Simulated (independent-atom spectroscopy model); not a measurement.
# X-ray reflectivity of Sn / CoSi₂ / Si

Model calculation of the specular X-ray reflectivity by Parratt recursion with Névot-Croce roughness and Henke factors; no beam divergence or background; θ is the grazing angle of incidence, not 2θ. Photon energy 10000 eV; layers from the top.

| layer | density (g/cm³) | thickness (nm) | roughness of its top (nm) |
| --- | --- | --- | --- |
| Sn | 6.99 | 28 | 0.39 |
| CoSi₂ | 4.35 | 6.34 | 0.91 |
| Si | 2.33 | substrate | 0.77 |

```
θ (°)  log₁₀ R
 0.07    -0.02
 0.09    -0.02
 0.11    -0.03
 0.13    -0.03
 0.15    -0.04
 0.17    -0.05
 0.19    -0.06
 0.21    -0.07
 0.23    -0.09
 0.25    -0.12
 0.27    -0.19
 0.29    -0.41
 0.31    -0.84
 0.33    -0.93
 0.35    -1.15
 0.37    -1.36
 0.39    -1.55
 0.41    -1.65
 0.43    -1.61
 0.45    -1.69
 0.47    -2.00
 0.49    -2.30
 0.51    -2.09
 0.53    -1.96
 0.55    -2.09
 0.57    -2.51
 0.59    -2.78
 0.61    -2.44
 0.63    -2.31
 0.65    -2.45
 0.67    -2.81
 0.69    -3.05
 0.71    -2.82
 0.73    -2.71
 0.75    -2.80
 0.77    -3.03
 0.79    -3.17
 0.81    -3.12
 0.83    -3.09
 0.85    -3.17
```

The reflectivity stays below one half from 0.29° on. Away from its ends the grid shows 5 minima deeper than 0.02 in log₁₀ R, and log₁₀ R is -3.2 at 0.85°.
